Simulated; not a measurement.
Relaxed BaGaSnH (space group P3m1):

```yaml
crystal:
  lattice:
    - [4.54414, 0.00000, 0.00000]
    - [-2.27207, 3.93534, 0.00000]
    - [0.00000, 0.00000, 5.32118]
  atoms:
    - { symbol: Ba, position: [0.33333, 0.66667, 0.99641] }
    - { symbol: Ga, position: [0.00000, 0.00000, 0.41499] }
    - { symbol: Sn, position: [0.66667, 0.33333, 0.53942] }
    - { symbol: H, position: [0.00000, 0.00000, 0.09288] }
```

Computed with r2SCAN+rVV10 (plane waves to 500 eV, PAW, scalar-relativistic). k mesh 7×7×5 (Γ-centred), Fermi-Dirac smearing 0.05 eV. BaGaSnH was relaxed with its symmetry unable to fall.

One atom of the cell was then moved (with its periodic images), all else fixed, and the forces (eV/Å) came out as:

```tsv
atom	Fx	Fy	Fz
Ba1	0.542	-0.041	-0.024
Ga2	-0.164	0.024	0.008
Sn3	-0.180	-0.024	-0.014
H4	-0.199	0.041	0.030
```

Q: Which atom was moved, and by which vector (Å)?

A: Ba1, by (-0.16, 0.00, 0.00), 0.16 Å in all.

(For displaced atoms, the force is minus the slope of the energy, and its curvature is a force constant, which sets phonon frequencies.)
